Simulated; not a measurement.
A hypothetical form of GeS in space group Pnma (No. 62; Ge on 4c, S on 4c), relaxed from an MnP-type cell to a = 8.24, b = 3.64, c = 5.86 Å and distinct from the known layered Pnma crystal, at seven volumes, plane-wave PAW PBE, shape and atoms relaxed at each. One row is withheld.

```json
[
 {"V (Å³/atom)": "19.985", "P (GPa)": "2.56"},
 {"V (Å³/atom)": "20.644", "P (GPa)": "1.46"},
 {"V (Å³/atom)": "21.303", "P (GPa)": "0.62"},
 {"V (Å³/atom)": "21.962", "P (GPa)": "0.00"},
 {"V (Å³/atom)": "22.620", "P (GPa)": "-0.45"},
 {"V (Å³/atom)": "23.279", "P (GPa)": "?"},
 {"V (Å³/atom)": "23.938", "P (GPa)": "-0.91"}
]
```

### Question
Fit the shown pressures and predict the withheld one.

### Answer
Third-order Birch–Murnaghan: P = (3/2)B₀(x^(7/2) − x^(5/2))[1 + (3/4)(B′ − 4)(x − 1)] with x = (V₀/V)^(2/3). Least squares on the six rows gives V₀ = 21.964 Å³/atom, B₀ = 17.21 GPa, B′ = 10.33. At V = 23.279, x = 0.9620 and P = -0.73 GPa. The run itself gave -0.75 GPa.

The PBE relaxation kept the symmetry of its start. The volume moved by 57 % from the start of the relaxation.

Potentials: the later of the program's two PAW sets.
